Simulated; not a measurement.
Relaxed As (A7 type, space group R-3m):

```yaml
crystal:
  lattice:
    - [1.89202, 1.09236, 3.36884]
    - [-1.89202, 1.09236, 3.36884]
    - [0.00000, -2.18472, 3.36884]
  atoms:
    - { symbol: As, position: [0.23031, 0.23031, 0.23031] }
    - { symbol: As, position: [0.76969, 0.76969, 0.76969] }
```

In this cell atom 2 (As, nearest neighbour As at 2.535 Å; its periodic images, 3.78 Å or more away, move with it) is moved by s along Cartesian [110], unit vector (0.707, 0.707, 0.000); all other atoms and the cell stay fixed.

The numbers are results of PBE-D3(BJ) (plane waves to 420 eV, PAW, scalar-relativistic), not measurements. k mesh 9×9×9 (Γ-centred), Fermi-Dirac smearing 0.05 eV. Energies are smeared free energies. With partly filled bands, energies and forces of such displacements shift with the k mesh and the smearing. As was relaxed with its symmetry unable to fall. The PAW data are the program's earlier set. The zero of ΔE is the undisplaced structure. The last digit holds for this mesh only.

```json
[
 {"s (Å)": "-0.250", "ΔE (meV/cell)": "withheld"},
 {"s (Å)": "-0.200", "ΔE (meV/cell)": "86.3"},
 {"s (Å)": "-0.150", "ΔE (meV/cell)": "47.3"},
 {"s (Å)": "-0.100", "ΔE (meV/cell)": "20.4"},
 {"s (Å)": "-0.050", "ΔE (meV/cell)": "4.9"},
 {"s (Å)": "0.000", "ΔE (meV/cell)": "0.0"},
 {"s (Å)": "0.050", "ΔE (meV/cell)": "4.6"},
 {"s (Å)": "0.100", "ΔE (meV/cell)": "17.7"},
 {"s (Å)": "0.150", "ΔE (meV/cell)": "38.6"},
 {"s (Å)": "0.200", "ΔE (meV/cell)": "66.8"},
 {"s (Å)": "0.250", "ΔE (meV/cell)": "103.7"}
]
```

Question: Fit a polynomial form (powers 2, 3, 4) to the given rows and predict ΔE at s = -0.250.

Answer: Least squares on the 10 given rows: ΔE = (1865)·s² + (-1205)·s³ + (1457)·s⁴, in meV/cell with s in Å; root-mean-square residual 0.29 meV/cell. At -0.250 the fit gives 141.1 meV/cell; the calculation gives 139.0 meV/cell, so the extrapolation is off by 2.1 (+1.5 %). The quadratic term alone would give 116.6 meV/cell.

(For displaced atoms, the force is minus the slope of the energy, and its curvature is a force constant, which sets phonon frequencies.)
